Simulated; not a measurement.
## RaTe, relaxed from a wurtzite start to space group P6_3/mmc (read at 0.02 Å)

Method: PBE, scalar-relativistic; no spin polarisation; PAW, 600 eV, 4×4×4 k-mesh, Gaussian smearing of 0.05 eV. The datasets are the program's generated set soft_2.

```
Ra Te
1.0
     6.13642    0.00000    0.00000
    -3.06821    5.31429    0.00000
     0.00000    0.00000    7.21763
Ra Te
2 2
Direct
  0.66667 0.33333 0.06285
  0.33333 0.66667 0.56285
  0.66667 0.33333 0.56235
  0.33333 0.66667 0.06235
```

This is a trial structure: the heavier alkaline earths' oxides and chalcogenides take the rock-salt structure.

Question: Which orbitals make up the states within about 0.6 eV of the valence edge?

Answer: Te 5p 98 % (shares among the projected shells); the gap is 2.03 eV. The projected shells catch only 25 % of the states at the conduction edge, which lie mostly on empty orbitals that aren't projected.

Density of states (tetrahedra, averaged over 0.3 eV; states/eV per cell of 4 atoms; energy in eV from the Fermi level; projections on Löwdin-orthogonalised atomic orbitals, summed over sites):

```tsv
E	total	Te 5p	Ra 7s	Te 5s	Ra 6p	Ra 6s
-2.80	0.1	0.1	0.0	0.0	0.0	0.0
-2.50	5.3	4.0	1.1	0.0	0.0	0.0
-2.20	6.1	4.9	0.9	0.1	0.1	0.0
-1.90	5.6	5.1	0.2	0.0	0.1	0.0
-1.60	18.6	17.4	0.0	0.0	0.4	0.0
-1.30	4.1	3.9	0.0	0.0	0.1	0.0
-1.00	0.1	0.1	0.0	0.0	0.0	0.0
-0.70	0.0	0.0	0.0	0.0	0.0	0.0
-0.40	0.0	0.0	0.0	0.0	0.0	0.0
-0.10	0.0	0.0	0.0	0.0	0.0	0.0
0.20	0.0	0.0	0.0	0.0	0.0	0.0
0.50	0.0	0.0	0.0	0.0	0.0	0.0
0.80	0.0	0.0	0.0	0.0	0.0	0.0
1.10	0.0	0.0	0.0	0.0	0.0	0.0
1.40	0.8	0.0	0.1	0.0	0.0	0.0
1.70	2.6	0.0	0.3	0.1	0.0	0.0
2.00	5.1	0.1	0.4	0.1	0.0	0.0
2.30	5.0	0.1	0.6	0.1	0.0	0.0
2.60	4.2	0.1	0.5	0.1	0.0	0.0
2.90	3.7	0.1	0.8	0.1	0.0	0.0
3.20	5.5	0.2	0.8	0.1	0.0	0.0
3.50	7.6	0.2	1.0	0.1	0.0	0.0
3.80	8.6	0.3	1.2	0.0	0.0	0.0
4.10	10.8	0.4	1.1	0.0	0.0	0.0
```

Formal charges Ra²⁺, Te²⁻ balance and leave closed shells on every ion, so a band insulator is expected, and the gap is 2.03 eV.

Semilocal functionals underestimate band gaps, commonly by a third or more. No spin–orbit coupling, a notable omission for heavy elements.

Cost: a run of the PBE single point behind this (4 atoms in its input) needed 2.6 min (wall time) on 2 threads of Arm Neoverse V1, with a peak memory of 1.9 GiB. Launch command: `dft run input.yaml --threads 2 --pin off --max-ram 3072MiB --backend cpu --events-out ev --progress --plain --runs-dir out`. The host was shared, and the program was a development build.
